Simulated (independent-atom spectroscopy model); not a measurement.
# Electron backscattering and penetration of Li₂Mn₃CoO₈

Material: Li₂Mn₃CoO₈, density 4.244 g/cm³ (from a DFT-relaxed cell). Monte Carlo simulation with 6000 electron tracks, free-atom Dirac elastic cross sections and the Joy-Luo stopping power; no straggling, secondaries or channelling.

Beam tilt 0° from the normal.

```csv
beam (keV),backscatter coefficient,mean exit energy / beam energy,depth holding 99 % of tracks (nm),median deposition depth (nm),radius holding 90 % of exits (nm)
3,0.20,0.64,92,31,50
5,0.20,0.64,200,71,120
20,0.19,0.63,2100,740,1300
```

Run: 0.91 s of CPU time on 1 thread of Intel(R) Xeon(R) Processor @ 2.60GHz (shared host), peak memory 0.87 GiB.
